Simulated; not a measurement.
Relaxed Mg2Ge (anti-fluorite):

```
Mg2Ge
1.0
    0.00000     3.21058     3.21058
    3.21058     0.00000     3.21058
    3.21058     3.21058     0.00000
Ge Mg
1 2
Direct
  0.00000   0.00000   0.00000
  0.25000   0.25000   0.25000
  0.75000   0.75000   0.75000
```

The numbers are results of PBE (plane waves to 420 eV, PAW, scalar-relativistic), not measurements. k mesh 7×7×7 (Γ-centred), Fermi-Dirac smearing 0.05 eV. As the smearing reaches across the gap at some points, energies and forces of such displacements shift with the k mesh and the smearing. Mg2Ge was relaxed with its symmetry unable to fall. The PAW data are the program's earlier set.

One atom of the cell was then moved (with its periodic images), all else fixed, and the forces (eV/Å) came out as:

```tsv
atom	Fx	Fy	Fz
Ge1	0.000	0.000	0.984
Mg2	0.000	0.000	-1.911
Mg3	0.000	0.000	0.927
```

**Question.** Which atom was moved, and by which vector (Å)?

**Answer.** Mg2, by (0.00, 0.00, 0.46), 0.46 Å in all.

(For displaced atoms, the force is minus the slope of the energy, and its curvature is a force constant, which sets phonon frequencies.)
